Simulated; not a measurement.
Input:

Input:
```yaml
crystal:
  lattice:
    - [3.2739215287, 0.0, 0.0]
    - [0.0, 3.2739215287, 0.0]
    - [0.0, 0.0, 3.2739215287]
  atoms:
    - { symbol: Hf, position: [0.0, 0.0, 0.0] }
    - { symbol: Rh, position: [0.5, 0.5, 0.5] }
kpoints:
  mp_grid: { grid: [12, 12, 12] }
basis: { xc_grid: 2 }
hamiltonian:
  xc: pbe
  pseudopotentials: { kind: paw }
scf:
  occupations: { method: gaussian, width: 0.1 }
checkpoint: { read: metal.run }
output: { write_density: true, elf: true, volumetric_format: npy }
```

Output (shortened):

```
Pseudopotential: Hf, paw, valence charge 26
Pseudopotential: Rh, paw, valence charge 17
Functional definition: PBE
Crystal: 2 atoms, lattice volume = 35.092 Å³
Basis set: ecut = 420 eV, 691 PW (Γ), exchange–correlation on 48×48×48 points (8 copies of the dense FFT grid, shifted against one another)
Bands: 30, of which v1, the nominal top of the filled ones, is band 22 counted from 1 (21 counted from 0)
Symmetry: 48 space group operations
Space group: Pm-3m (ITA 221), of the structure as read, at distance tolerance 3.3e-5 Å
k-points: 84 of 1728
Stability of the state it starts from, as read at its close in the unpolarized treatment …
iter 1 solved again at ethr=6.81e-9 eV; its pass at ethr=3.10e-3 eV (dr2=2.93e-6 eV) is discarded
SCF iter   1: F=—  HF=-22125.893845 eV  |F-HF|=—  |Δ(HF+E_count)|=         —  Δρ=3.38e-7  dr2=5.32e-11  ethr=6.81e-9  ⟨swp⟩=4.0  Hψ=17182  notcnv=0
preconditioner: auto → Kerker (q_TF=auto, 2.822 Å⁻¹)
SCF iter   2: F=-22125.893845 eV  HF=-22125.893845 eV  |F-HF|=2.18e-11  |Δ(HF+E_count)|=   3.76e-9  Δρ=2.92e-7  dr2=1.98e-11  ethr=1.00e-12  ⟨swp⟩=6.2  Hψ=10010  notcnv=0
SCF 1 converged in 2 iterations: F = -22125.893845 eV  dr2 = 1.98e-11
SCF converged after 2 iterations
Free energy (F): -22125.893845 eV
Harris-Foulkes:  -22125.893845 eV  (|F-HF|=2.18e-11)
Internal energy: -22125.879998 eV  (E = F + TS)
E sigma→0 (E₀):  -22125.886922 eV
Entropy (-TS):   -0.013848 eV (-6.924 meV/atom)
Fermi energy:    21.885051 eV
--- Per-component energies (eV) ---
  E_band       = -23.909526
  E_kinetic    = 997.212844
  E_local      = -6495.783979  (includes V_loc(G=0)·N_el)
  E_nonlocal   = -888.625853
  E_hartree    = 2879.264723
  E_xc         = -522.504290
  E_vxc        = -545.391739  (∫ρ·V_xc dr)
  E_paw        = -10515.209517  (= ΣΔE_a)
  E_vpaw       = 1150.148657  (= ΣTr[D̂ρ^β])
  E_aug_tail   = 0.000887  (compensation charges beyond the density's cutoff)
  E_ewald      = -7580.234814
  E_smearing   = -0.013848  (= −TS)
  E_closure    =  0.000000  (closes the sum)
  Σ components = -22125.893845   (vs F -22125.893845, Δ=0.00e0)
  [band-id]    e_kinetic+e_local+e_nonlocal+2·e_hartree+e_vxc+e_vpaw+e_augmentation_tail = -23.909737   (vs E_band -23.909526, Δ=-2.10e-4)
--- Band table (eV; the first three rows and the last of 84) ---
  k-point 0: bands = ["-56.8548", "-40.6017", "-24.7464", "-24.7464", "-24.7464", "-9.1197", "-9.1197", "-9.1197", "9.4608", "9.4608", "9.4608", "9.4699", "9.4699", "9.4699", "9.4827", "13.8237", "16.8031", "16.8031", "19.4610", "19.4610", "19.4610", …
  k-point 1: bands = ["-56.8546", "-40.6009", "-24.7494", "-24.7460", "-24.7460", "-9.1430", "-9.1187", "-9.1187", "9.4595", "9.4615", "9.4615", "9.4673", "9.4703", "9.4703", "9.4818", "13.9667", "16.8673", "16.8980", "19.4462", "19.4462", "19.4930", …
  k-point 2: bands = ["-56.8542", "-40.5986", "-24.7574", "-24.7450", "-24.7450", "-9.2059", "-9.1160", "-9.1160", "9.4560", "9.4606", "9.4626", "9.4626", "9.4723", "9.4723", "9.4794", "14.3823", "17.0552", "17.1570", "19.4091", "19.4091", "19.5832", …
  k-point 83: bands = ["-56.8471", "-40.5627", "-24.7845", "-24.7845", "-24.7845", "-9.3850", "-9.3850", "-9.3850", "9.4549", "9.4549", "9.4549", "9.4596", "9.4841", "9.4841", "9.4841", "18.3252", "18.3252", "18.3252", "19.7522", "19.7522", "19.7522", …
```

Cost: about 4 core-seconds (a rough figure) on shared cores.

The workflow started from a Materials Project entry (that database holds measured and hypothetical structures alike); the Crystallography Open Database files this formula in space group No. 221, but the cells were not matched. Whether it is the stable phase at ambient conditions was not checked. The cell was relaxed with PBE under the symmetry of its start; of distortions, only those at the zone centre were tested. No spin polarisation was allowed. Scalar-relativistic: spin–orbit coupling is off unless named, which matters more the heavier the elements.

Potentials: the later of the program's two PAW sets.

The program is a plane-wave DFT code.
